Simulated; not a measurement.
Question: Each is relaxed and computed with plane-wave PAW LDA. Which is the only metal?
A. SiO2, P4_12_12 (Si on 4a, O on 8b)
B. Ta2O5, Cmmm (Ta on 4i, O on 4j, O on 4i, O on 2a)
C. SiGe, wurtzite
D. Ta5Si3, I4/mcm (Si on 4a, Ta on 16l, Si on 8h, Ta on 4c)

Answer: D, Ta5Si3, I4/mcm (Si on 4a, Ta on 16l, Si on 8h, Ta on 4c). Ta5Si3: metal; SiGe: gap 0.32 eV (indirect); SiO2: gap 5.55 eV (direct); Ta2O5: gap 2.14 eV (indirect). Standing as an ambient phase not checked: Ta5Si3, I4/mcm (Si on 4a, Ta on 16l, Si on 8h, Ta on 4c); SiGe, wurtzite; Ta2O5, Cmmm (Ta on 4i, O on 4j, O on 4i, O on 2a). All cells were relaxed under the symmetry of their starts (and spin orders); stability against distortions was not tested throughout. Rows with no word on spin ran without spin polarisation. Spin–orbit coupling is left out wherever it is not named.

Potentials: the later of the program's two PAW sets.
